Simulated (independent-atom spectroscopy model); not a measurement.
**BaEuS₂: X-ray optical constants**

Material: BaEuS₂, density 4.799 g/cm³ (from a DFT-relaxed cell). Calculated from Henke scattering factors for independent atoms, n = 1 − δ + iβ; rough below about 100 eV and near edges. The attenuation length counts photoabsorption alone, and no critical angle is given where β exceeds 0.3 δ.

```
hν (eV)          δ          β  attenuation length (μm)  critical angle (°)
   67.4  3.476e-02  1.328e-02                    0.110                   –
    121  2.025e-02  2.047e-02                   0.0398                   –
    330  3.690e-03  1.960e-03                    0.153                   –
 1253.6  3.671e-04  2.469e-04                    0.319                   –
 2984.3  8.876e-05  1.832e-05                     1.80               0.763
12398.4  5.549e-06  4.256e-07                     18.7               0.191
```

The total electron density is 1.23 per Å³.
